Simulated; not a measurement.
Cs2PtC2 in space group P-3m1 (No. 164; C on 2c, Cs on 2d, Pt on 1a), the unnamed program at the PBE level (PAW), all energies at zero smearing, with the estimated change up to a 700 eV cutoff added, with one set of potentials and settings (totals compare only within such a set). Cell of 5 atoms (2 C, 2 Cs, 1 Pt): -24366.862 eV.

| element | reference phase | E (eV/atom) |
|---|---|---|
| C | P6_3/mmc, 4 atoms in the cell | -250.9479 |
| Cs | P6_3/mmc, 2 atoms in the cell | -5670.7673 |
| Pt | Fm-3m, 1 atoms in the cell | -12523.0127 |

Formation energy per atom, worked out: (-24366.862 − 2×(-250.9479) − 2×(-5670.7673) − 1×(-12523.0127))/5 = -0.084 eV/atom (-8 kJ per mol of atoms), at 0 K, without zero-point energy or fitted corrections.

The workflow started from an entry of the Crystallography Open Database (COD). Its standing as an ambient phase is unchecked. The PBE relaxation kept the symmetry of its start; its stability against distortions is not shown here. No spin polarisation was allowed. The references are the lowest solids computed at this level, not always the standard phases. Scalar-relativistic: spin–orbit coupling is off unless named, which matters more the heavier the elements.

Potentials: the later of the program's two PAW sets.
